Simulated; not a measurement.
Bi₂TeSe₂:
```
CELL_PARAMETERS angstrom
      2.09784     1.21119     9.46724
     -2.09784     1.21119     9.46724
      0.00000    -2.42238     9.46724
ATOMIC_POSITIONS crystal
  Bi 0.40671 0.40671 0.40671
  Bi 0.59329 0.59329 0.59329
  Te 0.00000 0.00000 0.00000
  Se 0.79322 0.79322 0.79322
  Se 0.20678 0.20678 0.20678
```

Relaxed with LDA.

Decompose the optical modes at the zone centre into irreducible representations, and say which are infrared and Raman allowed.

Point group -3m: Γ_opt = 2A1g + 2A2u + 2Eg + 2Eu. Infrared: A2u, Eu. Raman: A1g, Eg.

Assign frequencies (DFPT, the unnamed program at the LDA level (PAW); without the LO–TO term).

Eg 45, Eu 72, A1g 74, A2u 116, Eu 118, Eg 142, A2u 153, A1g 167 cm⁻¹.

Space group R-3m. The workflow started from a Materials Project entry (that database holds measured and hypothetical structures alike); the Crystallography Open Database files this formula in space group No. 166, but the cells were not matched. Its standing as an ambient phase is unchecked. The cell was relaxed with LDA under the symmetry of its start; its stability against distortions is not shown here. A crystal of weakly bound layers computed without a dispersion correction: the cell and the soft elastic constants depend strongly on that. Spin–orbit coupling is left out wherever it is not named.

Potentials: the later of the program's two PAW sets.
